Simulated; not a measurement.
Space group Fd-3m, origin choice 1 (No. 227); a = b = c = 6.5620 Å, α = β = γ = 90.00°

| atom | site | symmetry | x | y | z |
|---|---|---|---|---|---|
| La | 8a | -43m | 0.0000 | 0.0000 | 0.0000 |

Q: List the strongest reflections for Cu Kα radiation (λ = 1.54184 Å).

A: Simulated powder pattern, Cu Kα, λ = 1.54184 Å (kinematic, ideal powder, no thermal factors, no anomalous dispersion; the 30 strongest lines at most, above 1 %, up to 2θ = 90°):

```
2θ (°)  I/Imax (%)          hkl
------  ----------  -----------
23.48          100        (111)
38.82           81        (220)
45.87           50        (311)
56.06           14        (400)
61.61           20        (331)
70.28           28        (422)
75.25           15  (511)+(333)
83.30          9.0        (440)
88.06           16        (531)
```

Relaxed structure: PBEsol, not spin-polarised, no dispersion term. The cell is a decorated prototype, which may or may not be a known phase. By spglib and pymatgen, symprec 0.01 Å.
